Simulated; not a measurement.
**Pressure against volume: YbSe**

Space group Fm-3m (No. 225). a = 5.853 Å, b = 5.853 Å, c = 5.853 Å, α = 90.00°, β = 90.00°, γ = 90.00°
| atom | site | symmetry | x | y | z |
| --- | --- | --- | --- | --- | --- |
| Yb | 4a | m-3m | 0.0000 | 0.0000 | 0.0000 |
| Se | 4b | m-3m | 0.5000 | 0.0000 | 0.0000 |

The runs use the primitive cell with vectors (0.000, 2.927, 2.927), (2.927, 0.000, 2.927), (2.927, 2.927, 0.000) Å, to which the k mesh refers.

The structure is cubic, space group Fm-3m (No. 225). Conventional cell: a = 5.853 Å, b = 5.853 Å, c = 5.853 Å, α = 90.00°, β = 90.00°, γ = 90.00°. Yb (site symmetry m-3m) is surrounded by 6 Se at 2.93 Å. Around Se (site symmetry m-3m) lie 6 Yb at 2.93 Å.

The cell was built from the rocksalt type and relaxed in the same program, and has space group Fm-3m; it needn't be a known or the stable phase.

Where the f shell is localised, expect the real compound to differ from this run without U.

No spin–orbit coupling, which matters for the heavy atoms here.

Methods: DFT, PBE, all-electron LAPW, scalar-relativistic; DFT, PBE, PAW with the program's default frozen-core files, scalar-relativistic.

For LAPW: a Γ-centred 13×13×13 k mesh, Fermi–Dirac smearing of 0.08 eV, basis error target 0.25 meV/atom, no spin polarisation. PAW takes a cutoff of 420 eV at this cell. The runs share mesh, smearing and spin set-up. Plane-wave (PAW) pressures include the program's estimate of the Pulay term.

The cell above is scaled evenly, with fractional coordinates and shape held.

**Question.** Estimate the equilibrium volume and bulk modulus that full-potential LAPW gives for this fixed shape.

**Answer.** V0 = 25.10 Å³/atom, B0 = 51 GPa, B0′ = 4.4, from a third-order Birch–Murnaghan fit to these pressures:
```
V/V(cell)  V (Å³/atom)  P, LAPW (GPa)  P, PAW (GPa)
   0.9405       23.578           3.63          3.61
   0.9800       24.568           1.13          1.11
   1.0000       25.070           0.05          0.04
   1.0200       25.571          -0.91         -0.93
   1.0600       26.574          -2.56         -2.57
```

PAW's V0 lies -0.03 % from the all-electron value and its B0 0.1 %. Symmetry fixes shape and coordinates here, so this is the relaxed modulus.

Timing: 10 timed runs behind this (inputs of 2 atoms) took 7.9 to 79 s of wall time each (median 34 s), on one thread of Intel Xeon Platinum 8259CL (Skylake/Cascade Lake). Launch command: `dft run input.yaml --threads 1 --pin off --max-ram 2048MiB --backend cpu --events-out ev --progress --plain --runs-dir out`. The hosts were shared, and the program was a development build.
